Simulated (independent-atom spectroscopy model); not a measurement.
# Angle-resolved photoemission from 1.6 nm Al₂O₃ on GaN

Model calculation of the angle-resolved photoelectron peak ratio of a uniform film on a substrate, with effective attenuation lengths from TPP-2M inelastic mean free paths (nominal band gaps) corrected for elastic scattering by the single-scattering albedo, Dirac-Hartree-Slater cross sections, magic-angle geometry in the dipole approximation. Angles are from the surface normal. Film Al₂O₃ (3.86 g/cm³) on GaN (6.15 g/cm³), photon energy 1486.7 eV, peaks O 1s (film) and Ga 2p3/2 (substrate).

Attenuation lengths: 2.07 nm for the film peak in the film, 0.938 nm for the substrate peak in the film and 0.707 nm in the substrate.

The ratio is R = R∞·[1 − exp(−d/(L_f cos θ))]/exp(−d/(L_s cos θ)), with L_f and L_s the first two lengths and R∞ = 0.6207 the ratio of the bulk signals, which holds the third.

```csv
emission angle (°),film/substrate ratio
0,1.84
10,1.91
20,2.14
30,2.63
40,3.65
45,4.60
50,6.17
55,8.99
```
